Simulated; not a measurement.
Here is the system:

FeS2 (marcasite type, space group Pnnm)

```
CELL_PARAMETERS angstrom
      4.43883     0.00000     0.00000
      0.00000     5.40951     0.00000
      0.00000     0.00000     3.38961
ATOMIC_POSITIONS crystal
  Fe 0.00000 0.00000 0.00000
  Fe 0.50000 0.50000 0.50000
  S  0.20628 0.37518 0.00000
  S  0.70628 0.12482 0.50000
  S  0.29372 0.87518 0.50000
  S  0.79372 0.62482 0.00000
```

E(V) scan at fixed shape, V₀ the volume above. The atoms relax within the cell's symmetry.

Computed with PBE (plane waves to 420 eV, PAW, scalar-relativistic). k mesh 8×7×10 (Γ-centred), Fermi-Dirac smearing 0.05 eV. E stands for the smeared free energy. Stress and pressure are positive under compression. With the shape held, the modulus is that of even scaling; a crystal free to change shape is softer. FeS2 is run without spin polarisation. FeS2 was relaxed with its symmetry unable to fall. Relaxed FeS2 has the space group of a phase filed in the COD or a table of measured cells, and wasn't matched to it further. The zero of ΔE is the relaxed starting cell.

The scan covers V/V₀ from 0.840 to 1.160 in 11 points.

Problem. What pressure does the cell carry at V/V₀ = 0.840?

Solution. 39.5 GPa.

Problem. What is ΔE at V/V₀ = 1.160?

Solution. 122.5 meV/atom.

Problem. What is ΔE at V/V₀ = 0.840?

Solution. 226.9 meV/atom.

(Under strain, the slope of the energy per volume gives the stress and its curvature an elastic modulus.)
